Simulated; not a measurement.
MgCdS₂:
```cif
data_CdMgS2
_chemical_formula_sum 'Cd1 S2 Mg1'
_space_group_name_H-M_alt 'P 1'
_space_group_IT_number 1
_cell_length_a 4.09389
_cell_length_b 4.09389
_cell_length_c 6.62869
_cell_angle_alpha 90.000
_cell_angle_beta 90.000
_cell_angle_gamma 120.000
loop_
_space_group_symop_operation_xyz
  'x, y, z'
loop_
_atom_site_label
_atom_site_type_symbol
_atom_site_fract_x
_atom_site_fract_y
_atom_site_fract_z
_atom_site_occupancy
Cd1 Cd 0.33333 0.66667 0.00693 1
S1 S 0.33333 0.66667 0.39130 1
Mg1 Mg 0.66667 0.33333 0.50068 1
S2 S 0.66667 0.33333 0.87109 1
```

Relaxed with r²SCAN.

Question: Tabulate the valence density and the electron localisation function along the shortest Cd–S contact (2.53 Å), plane-wave PAW r²SCAN.

Answer: 

```tsv
distance from Cd (Å)	density (e/Å³)	ELF
0.25	20.15	0.89
0.38	14.38	0.73
0.51	9.07	0.54
0.63	5.05	0.41
0.76	2.46	0.32
0.89	1.09	0.24
1.01	0.57	0.17
1.14	0.43	0.17
1.26	0.41	0.32
1.39	0.48	0.62
1.52	0.62	0.81
1.64	0.81	0.88
1.77	1.03	0.88
1.90	1.17	0.81
2.02	1.12	0.61
2.15	0.87	0.26
2.28	0.50	0.03
```

The density is the valence pseudo-density with augmentation charge, so density and ELF within about 1 Å of a nucleus are not all-electron values.

Space group P3m1. The start of the workflow was typed in or built on a structure type; neither database checked (COD, Materials Project) lists it. Its standing as an ambient phase is unchecked. The cell was relaxed with r²SCAN under the symmetry of its start; its stability against distortions is not shown here. The volume moved by 24 % from the start of the relaxation.

Potentials: the earlier of the program's two PAW sets. The files were generated under PBE; for other functionals the program regenerates the frozen cores, and for LDA and PBEsol the local potential too.
